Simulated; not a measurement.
## Calculated quadrupolar parameters for HgTe under strain

The cell is an entry of the Crystallography Open Database (COD), relaxed with PBE at fixed cell and then changed (z stretched by 2 %, ions relaxed).

```cif
data_structure
_symmetry_space_group_name_H-M 'P 1'
_symmetry_Int_Tables_number 1
_cell_length_a 4.6045
_cell_length_b 4.6045
_cell_length_c 4.5587
_cell_angle_alpha 60.329
_cell_angle_beta 60.329
_cell_angle_gamma 59.343
_cell_volume 68.33
loop_
_atom_site_label
_atom_site_type_symbol
_atom_site_fract_x
_atom_site_fract_y
_atom_site_fract_z
_atom_site_occupancy
Hg1 Hg 0.00000 0.00000 0.00000 1
Te2 Te 0.25000 0.25000 0.25000 1
```

Sites (sets of like atoms) are named by element and the number of their first atom in this list.

The numbers come from a DFT calculation (PBE, plane waves and PAW, scalar-relativistic, 420 eV cutoff, Γ-centred 13×13×13 k-points, Fermi–Dirac smearing 0.05 eV).

V_zz is the principal component of the electric field gradient with the largest magnitude, η = (V_xx − V_yy)/V_zz and C_Q = eQV_zz/h.

201Hg: I = 3/2, Q = 387.0 mb. Q values from Pyykkö, Mol. Phys. 116, 1328 (2018).

| site | atoms (order as listed) | first shell | V_zz (10²¹ V/m²) | η | C_Q (MHz) |
| --- | --- | --- | --- | --- | --- |
| Hg | 1 | 4 Te at 2.81 Å | -1.09 | 0.00 | -10.2 |
| Te | 2 | 4 Hg at 2.81 Å | 1.12 | 0.00 | – |

An axis of threefold or higher order runs through Hg and Te, so V_zz lies along it and η is zero.

Te has no stable isotope with a ground-state quadrupole moment in the table, so no C_Q is given.

The run finds no gap above 0.1 eV (a metal, or nearly one), so the gradients can move by 10 % or more with the k-mesh. Spin–orbit coupling is left out, which by the program's warning shifts gradients at and beside heavy atoms such as Hg by some per cent, and by up to a factor of two. Semilocal functionals make gaps too small and can close them, so the real compound need not be a metal.

The relaxation (1 step) took 20 s of wall time (20 s of CPU time) and 0.68 GiB at its peak, on 1 thread of AMD EPYC 9R14 (Zen 4) (x86_64; 16 cores open to the job, memory cap 3.0 GiB, no GPU), a shared host with a load of 0.5 a core.
